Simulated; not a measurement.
ZnGa₂S₄:
```xyz
7
Lattice="-2.6293 2.6293 5.1669 2.6293 -2.6293 5.1669 2.6293 2.6293 -5.1669" Properties=species:S:1:pos:R:3 pbc="T T T"
Zn     2.6293     0.0000     2.5834
Ga     0.0000     0.0000     0.0000
Ga     0.0000     2.6293     2.5834
S      1.3487     1.3834     1.2202
S     -1.2458     1.2806     3.9467
S      1.2806     1.2458     6.3871
S      3.8751     1.3487    -1.2202
```

Tensor components refer to the Cartesian frame of this cell.

Q: Give the high-frequency dielectric tensor and the Born effective charge tensors of the independent atoms from DFPT, the unnamed program at the PBEsol level (PAW).

A: 
ε∞:
```
6.26  0.00  0.00
0.00  6.26  0.00
0.00  0.00  6.38
```
Z* of atom 1 (Zn), rows: field, columns: displacement, in e:
```
 2.06  -0.29   0.00
 0.29   2.06   0.00
 0.00   0.00   1.71
```
Z* of atom 2 (Ga), rows: field, columns: displacement, in e:
```
 2.39  -0.18   0.00
 0.18   2.39   0.00
 0.00   0.00   3.08
```
Z* of atom 3 (Ga), rows: field, columns: displacement, in e:
```
 2.67   0.53   0.00
-0.53   2.67   0.00
 0.00   0.00   2.53
```
Z* of atom 4 (S), rows: field, columns: displacement, in e:
```
-1.67   0.35  -0.32
 0.38  -1.90  -0.52
-0.33  -0.47  -1.83
```

Static charges for comparison (Bader): Zn1 +0.85, Ga2 +1.18, Ga3 +1.19, S4 -0.80 e. Born charges measure polarisation by displacement and can exceed these by far.

Space group I-4. The first step of the workflow began from a Materials Project structure, measured or hypothetical; the Crystallography Open Database copy checked does not list it. Whether it is the stable phase at ambient conditions was not checked. Symmetry was held in the PBEsol relaxation; whether a distortion lowers the energy is not shown. Scalar-relativistic: spin–orbit coupling is off unless named, which matters more the heavier the elements.

Potentials: the later of the program's two PAW sets.
